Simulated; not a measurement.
BeS (zinc blende, space group No. 216) under volume change, PBEsol in a plane-wave PAW code, scaled uniformly.

| V (Å³/atom) | E − E(relaxed) (meV/atom) | P (GPa) | gap on the k-mesh (eV) |
|---|---|---|---|
| 12.881 | 40.4 | 10.95 | 2.67 |
| 13.305 | 17.1 | 6.76 | 2.76 |
| 13.730 | 4.1 | 3.14 | 2.84 |
| 14.155 | 0.0 | 0.00 | 2.91 |
| 14.579 | 3.7 | -2.72 | 2.97 |
| 15.004 | 14.1 | -5.07 | 3.03 |
| 15.429 | 30.3 | -7.11 | 3.09 |

Task: What does a third-order Birch–Murnaghan fit give for V₀, B₀ and B′?

Result: V₀ = 14.15 Å³/atom, B₀ = 97.2 GPa, B′ = 3.8.

Task: How does the gap respond to pressure near equilibrium?

Result: dE_g/d ln V ≈ 2.3 eV, so dE_g/dP = −(dE_g/d ln V)/B₀ ≈ -23 meV/GPa (for the gap sampled on this mesh).

Space group F-43m (zinc blende). Symmetry was held in the PBEsol relaxation.

Potentials: the later of the program's two PAW sets.
